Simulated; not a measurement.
**RaSi2 (fluorite structure)**

Computed with an electronic-structure code (plane waves, PAW, 600 eV cutoff): PBEsol, scalar-relativistic, no spin polarisation, Γ-centred 8×8×8 mesh, 0.05 eV Gaussian smearing. The datasets are the program's generated set soft_2.

```yaml
crystal:
  lattice:
    - [0.00000, 3.67575, 3.67575]
    - [3.67575, 0.00000, 3.67575]
    - [3.67575, 3.67575, 0.00000]
  atoms:
    - { symbol: Ra, position: [0.00000, 0.00000, 0.00000] }
    - { symbol: Si, position: [0.25000, 0.25000, 0.25000] }
    - { symbol: Si, position: [0.75000, 0.75000, 0.75000] }
```

The structure was built from a prototype; whether the compound forms in it isn't claimed.

The run above is the reference. The same cell was run again with other input settings; several of them aren't fit for production, so the rows show the settings' effect and aren't properties of the material.

| keys changed | outcome | ΔE (meV/atom) | P (GPa) | gap on the mesh (eV) | cell moment (μB) | largest force component (eV/Å) | SCF iterations | rough core-seconds | new warnings |
| --- | --- | --- | --- | --- | --- | --- | --- | --- | --- |
| none (reference) | converged | 0.0 | 0.0 | metal | – | 0.000 | – | – | – |
| scf.occupations.method: "gaussian" → "fermi_dirac"; scf.occupations.width: 0.05 → 0.001; hamiltonian.pseudopotentials: {"kind": "nc"}; scf.algorithm: "density_mixing" | refused | – | – | – | – | – | 0 | 0.1 | – |
| scf.occupations.method: "gaussian" → "tetrahedron"; scf.occupations.width: 0.05 → null | converged | 0.0 | 0.1 | metal | – | 0.000 | 8 | 7 | band table not solved further; tetrahedron derivatives may miss energy slope |
| hamiltonian.xc: "pbesol" → "rpbe" | converged | – | 2.9 | metal | – | 0.000 | 6 | 5 | – |
| scf.initial_density.chi_scale: 0.3; scf.mixing.preconditioner: "none"; hamiltonian.pseudopotentials: {"kind": "paw", "source": "jth"} | refused | – | – | – | – | – | 0 | 0.1 | – |
| scf.lower_state_search: "light" | converged | 0.0 | 0.0 | metal | – | 0.000 | 6 | 5 | – |
| basis.xc_grid: 3 | converged | 0.0 | 0.0 | metal | – | 0.000 | 6 | 6 | – |

These changes also left energy (to 0.1 meV/atom), pressure, gap, moment and forces as in the reference: basis.ecutrho_ratio: 5 → 6 | basis.ecutwfc: 600 → "550 eV"; scf.eigensolver.kind: "davidson".

ΔE is the energy with the smearing extrapolated to zero. It is left out where the change alters the Hamiltonian or the spin treatment. The varied runs start from atomic densities (corrected by the program's trained start where that serves), with the default search for lower states unless a row changes it.

- Message for «scf.initial_density.chi_scale: 0.3; scf.mixing.preconditioner: "none"; hamiltonian.pseudopotentials: {"kind": "paw", "source": "jth"}»: inconsistent input (hamiltonian.pseudopotentials.source, hamiltonian.xc, hamiltonian.pseudopotentials.xc_functional): this build's library has no table of `source: jth` for `kind: paw` and the PBEsol files: it has one for `kind: paw` and the PBE files, or for `kind: paw` and the LDA files. Leave `source` out

Problem. What happens with these changes: scf.lower_state_search: "light"; hamiltonian.xc: "pbesol" → "r2scan"?

Solution. outcome converged, P (GPa) 2.3, gap on the mesh (eV) metal, largest force component (eV/Å) 0.000, SCF iterations 6, rough core-seconds 11.

Of the reference: For elements this heavy, spin–orbit coupling would shift levels and gaps; it isn't included here.

Hardware for the timed runs behind this: 4 threads of Arm Neoverse V1. The hosts were shared with other jobs. The program was a development build.
